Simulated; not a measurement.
Method: PBE, scalar-relativistic; no spin polarisation; PAW, 600 eV, Γ-centred 8×8×8 mesh, 0.05 eV Gaussian smearing; PAW files: the program's generated set soft_2.

The calculation on XCu3, where X is one element, gave:

```
Space group                                           : Fm-3m (No. 225)
Conventional cell                                     : a = 7.227 Å, b = 7.227 Å, c = 7.227 Å, α = 90.00°, β = 90.00°, γ = 90.00°
Volume                                                : 23.59 Å³/atom
Band gap                                              : zero (metallic)
Density of states at the Fermi level                  : 0.38 states/(eV·atom)
Bader charges                                         : X 1.10; Cu -0.28, -0.41 e
Formation energy from the elements (0 K, uncorrected) : 0.54 eV/atom (unstable against the elements)
Bulk modulus (Birch–Murnaghan)                        : 35 GPa
Pressure derivative B0′                               : 4.7
```

Sites: X on 4a, Cu on 4b, Cu on 8c.

Problem. Which element is X?
A. Fr
B. Ac
C. Ra
D. Th

Solution. C. X is Ra, so the compound is RaCu3.

The start was a prototype's sites filled with these elements, not a measured cell.

For elements this heavy, spin–orbit coupling would shift levels and gaps; it isn't included here.

Run times: 8 of the runs behind this (PBE single point; inputs of 4 atoms) took 17 to 62 s of wall time each (median 19 s), on 2 threads (processor not recorded). The program was a development build.
